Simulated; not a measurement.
## Two-dimensional InSb, first-principles data

InSb:
```
InSb
1.0
    4.62208     0.00000     0.00000
   -2.31104     4.00284     0.00000
    0.00000     0.00000    28.00000
In Sb
1 1
Direct
  0.33333   0.66667   0.51281
  0.66667   0.33333   0.48719
```
Free-standing layer in the xy plane with vacuum along z and no interaction between images.

Method: r²SCAN+D4 in a plane-wave PAW code. Lattice and atoms are relaxed at this level; other levels are named.

**Structure**

```yaml
In-plane lattice: a = 4.622 Å
distance_between_the_outermost_nuclei: 0.72 Å
```

**Electronic structure**

```yaml
band_gap: 1.13 eV (direct)
valence_band_maximum: at Γ
conduction_band_minimum: at Γ
Ionisation potential (Kohn–Sham): 4.66 eV to the vacuum above the layer (In side), 5.42 eV to the vacuum below it (Sb side)
Electron affinity (Kohn–Sham): 3.53 eV to the vacuum above the layer (In side), 4.29 eV to the vacuum below it (Sb side)
Electron effective mass, in the valley at Γ: 0.063 mₑ
Hole effective mass, in the valley at Γ: "band 1: 0.51 mₑ; band 2: 0.064 mₑ"
Hole effective mass with spin–orbit coupling, in the valley at Γ: "band 1: 0.094 mₑ; band 2: 0.088 mₑ"
step_of_the_vacuum_level_across_the_layer: 0.76 eV
Gap with spin–orbit coupling: 0.90 eV
HSE06 gap on the r²SCAN+D4 cell: 1.38 eV (indirect, from K to Γ; the valence band at Γ lies 0.02 eV below that at K, too little to settle the order on the 6×6 k-mesh used and without spin–orbit coupling)
```

Space group P3m1 (buckled honeycomb). The layer was typed in or built on a layer type; whether it exists free-standing was not checked. The cell was relaxed with r²SCAN+D4 under the symmetry of its start; whether a distortion lowers the energy is not shown. Scalar-relativistic: spin–orbit coupling is off unless named, which matters more the heavier the elements.

Potentials: the later of the program's two PAW sets.
